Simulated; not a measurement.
BeCdO2:
```yaml
crystal:
  lattice:
    - [3.08657, 0.00000, 0.00000]
    - [-1.54329, 2.67305, 0.00000]
    - [0.00000, 0.00000, 5.48209]
  atoms:
    - { symbol: Cd, position: [0.33333, 0.66667, 0.02636] }
    - { symbol: O, position: [0.33333, 0.66667, 0.42097] }
    - { symbol: Be, position: [0.66667, 0.33333, 0.51945] }
    - { symbol: O, position: [0.66667, 0.33333, 0.80323] }
```

Relaxed with PBE. Special points in fractions of this cell's reciprocal vectors: Γ (0.000, 0.000, 0.000); M (0.500, 0.000, 0.000); K (0.333, 0.333, 0.000); A (0.000, 0.000, 0.500); L (0.500, 0.000, 0.500); H (0.333, 0.333, 0.500).

### Question
List the band energies nearest the valence-band maximum at these points for PBE in a plane-wave PAW code.

### Answer
In eV from the valence-band maximum; about four levels below and three above (degenerate sets whole), none deeper than 8.9 eV; … stands for higher levels left out; points with the same levels are listed once.

```csv
k,below,above
Γ,-1.60 -1.60 -1.30 0.00 0.00,0.82 6.39 …
M,-2.89 -2.58 -1.96 -0.33,4.97 5.85 …
K,-3.37 -2.42 -1.86 -1.26,5.76 7.13 …
A,-1.45 -1.45 -0.15 -0.15,2.45 5.20 …
L,-2.36 -2.26 -1.48 -0.69,4.64 5.04 …
H,-3.43 -2.02 -1.88 -1.18,6.26 6.53 …
```

Space group P3m1. The start of the workflow was typed in or built on a structure type; neither database checked (COD, Materials Project) lists it. Whether it is the stable phase at ambient conditions was not checked. Symmetry was held in the PBE relaxation; its stability against distortions is not shown here. Spin–orbit coupling is left out wherever it is not named.

Potentials: the earlier of the program's two PAW sets.
